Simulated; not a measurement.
**Sn4SeO6: course of a relaxation**

Level of theory: DFT PBE, scalar-relativistic, plane waves, PAW. Settings: 420 eV cutoff, 3×3×3 k-mesh, Gaussian smearing of 0.02 eV, no spin polarisation.

What was changed: Se on a O site beside a O vacancy, charge +0, atoms relaxed.

In a supercell of 11 atoms the defect feels its periodic images.

Spin polarisation was left out.

Command:

```bash
dft run input.yaml --threads 4 --pin off --max-ram 8192MiB --backend cpu --events-out ev --progress --plain --runs-dir out
```

Input:

```yaml
crystal:
  lattice:
    - [0.0, 4.8271903498, -3.2381522519]
    - [0.0, -4.8271903498, -3.2381522519]
    - [-4.8271903498, 0.0, 3.2381522519]
  atoms:
    - { symbol: Sn, position: [0.25, 0.75, 0.5] }
    - { symbol: Sn, position: [0.75, 0.25, 0.5] }
    - { symbol: Sn, position: [0.0, 0.0, 1.0] }
    - { symbol: Sn, position: [0.5, 0.5, 1.0] }
    - { symbol: Se, position: [0.5565765233, 0.75, 0.8065765233] }
    - { symbol: O, position: [0.0565765233, 0.25, 0.8065765233] }
    - { symbol: O, position: [0.4434234767, 0.25, 0.1934234767] }
    - { symbol: O, position: [0.5, 0.1934234767, 0.6934234767] }
    - { symbol: O, position: [0.0, 0.6934234767, 0.6934234767] }
    - { symbol: O, position: [0.5, 0.8065765233, 0.3065765233] }
    - { symbol: O, position: [0.0, 0.3065765233, 0.3065765233] }
basis:
  ecutwfc: 420
  xc_grid: 2
kpoints:
  mp_grid: { grid: [3, 3, 3], shift: [0.0, 0.0, 0.0] }
hamiltonian:
  xc: pbe
scf:
  occupations: { method: gaussian, width: 0.02 }
output:
  forces: true
  stress: false
  eigenvalues: true
  write_density: true
  write_potential: true
  elf: true
  volumetric_format: npy
relax:
  adjacent_minimum: "off"
  f_tol: 0.02
  max_steps: 60
```

F is the free energy.

Steps:

| step | F − F(1) (eV) | largest force component (eV/Å) |
| --- | --- | --- |
| 1 | 0.0000 | 9.022 |
| 2 | -3.7975 | 5.042 |
| 3 | -5.1783 | 2.741 |
| 4 | -5.7455 | 0.691 |
| 5 | -5.8230 | 0.139 |
| 6 | -5.8273 | 0.038 |
| 7 | -5.8274 | 0.021 |
| 8 | -5.8275 | 0.003 |

Relaxed structure:

```cif
data_structure
_symmetry_space_group_name_H-M 'P 1'
_symmetry_Int_Tables_number 1
_cell_length_a 5.8127
_cell_length_b 5.8127
_cell_length_c 5.8127
_cell_angle_alpha 108.080
_cell_angle_beta 108.080
_cell_angle_gamma 112.291
_cell_volume 150.91
loop_
_atom_site_label
_atom_site_type_symbol
_atom_site_fract_x
_atom_site_fract_y
_atom_site_fract_z
_atom_site_occupancy
Sn1 Sn 0.15296 0.75000 0.40296 1
Sn2 Sn 0.77242 0.25000 0.52242 1
Sn3 Sn 0.03883 0.01328 0.02555 1
Sn4 Sn 0.51227 0.48672 0.02555 1
Se1 Se 0.52933 0.75000 0.77933 1
O1 O 0.07472 0.25000 0.82472 1
O2 O 0.46597 0.25000 0.21597 1
O3 O 0.50258 0.19123 0.69369 1
O4 O 0.00246 0.69111 0.69369 1
O5 O 0.50258 0.80889 0.31135 1
O6 O 0.00246 0.30877 0.31135 1
```

It takes space group Imm2 (No. 44, orthorhombic). Conventional cell: a = 6.476 Å, b = 6.827 Å, c = 6.827 Å, α = 90.00°, β = 90.00°, γ = 90.00°. Sn (site symmetry mm2) has 4 O at 2.19 Å as nearest neighbours. Around Sn (site symmetry mm2) lie 6 O at 2.06 to 2.09 Å. Around Sn (site symmetry m) lie 4 O at 2.01 to 2.12 Å. Around Se (site symmetry mm2) lie 3 Sn at 2.39 to 2.57 Å. Around O (site symmetry mm2) lie 3 Sn at 2.06 Å. O (site symmetry mm2) is surrounded by 3 Sn at 2.01 to 2.09 Å. Around O (site symmetry 1) lie 3 Sn at 2.08 to 2.19 Å.

The run converged. 

Cost: a run of the PBE relaxation behind this (11 atoms in its input) took 23 s of wall time on 4 threads of AMD EPYC 7B13 (Zen 3), with a peak memory of 0.62 GiB. The host was shared, and the program was a development build.
